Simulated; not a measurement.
Simulated powder pattern, Fe Kα, λ = 1.93735 Å (kinematic, ideal powder, no thermal factors, no anomalous dispersion; the 30 strongest lines at most, above 1 %, up to 2θ = 90°):

```csv
2θ (°),I/Imax (%)
40.30,30
43.65,62
49.63,16
52.69,100
65.77,4.8
73.26,4.5
75.59,13
82.16,27
82.45,27
87.09,27
```

The pattern belongs to a structure relaxed with DFT-PBE+D3(BJ) with PAW potentials.

Problem. Pick the material that matches.
A. BP, P6_222 (B on 3d, P on 3c)
B. PbO, P4/nmm (Pb on 2c, O on 2a)
C. Bi2Se3, R-3m (Bi on 6c, Se on 3a, Se on 6c)
D. MoS2, R3m (Mo on 3a, S on 3a, S on 3a)

Solution. A, BP, P6_222 (B on 3d, P on 3c)

Problem. Give the lattice parameters.

Solution. a = 3.247 Å, c = 6.924 Å.

The start of the workflow was typed in or built on a structure type; neither database checked (COD, Materials Project) lists it. It is not the phase usual at ambient conditions (space group No. 216). The cell was relaxed with PBE+D3(BJ) under the symmetry of its start; its stability against distortions is not shown here.

Potentials: the later of the program's two PAW sets.
